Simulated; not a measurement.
AlN:
```
CELL_PARAMETERS angstrom
      3.08862     0.00000     0.00000
     -1.54431     2.67482     0.00000
      0.00000     0.00000     4.94319
ATOMIC_POSITIONS crystal
  Al 0.66667 0.33333 0.49901
  Al 0.33333 0.66667 0.99901
  N  0.66667 0.33333 0.88099
  N  0.33333 0.66667 0.38099
```

x, y and z are the axes in which the lattice vectors are written.

Question: Give the high-frequency dielectric tensor and the Born effective charge tensors of the independent atoms from DFPT, plane-wave PAW LDA.

Answer: 
ε∞:
```
4.40  0.00  0.00
0.00  4.40  0.00
0.00  0.00  4.62
```
Z* of atom 1 (Al), rows: field, columns: displacement, in e:
```
2.52  0.00  0.00
0.00  2.52  0.00
0.00  0.00  2.69
```
Z* of atom 3 (N), rows: field, columns: displacement, in e:
```
-2.52   0.00   0.00
 0.00  -2.52   0.00
 0.00   0.00  -2.69
```

Space group P6_3mc (wurtzite). The LDA relaxation kept the symmetry of its start.

Potentials: the earlier of the program's two PAW sets. The files were generated under PBE; for other functionals the program regenerates the frozen cores, and for LDA and PBEsol the local potential too.
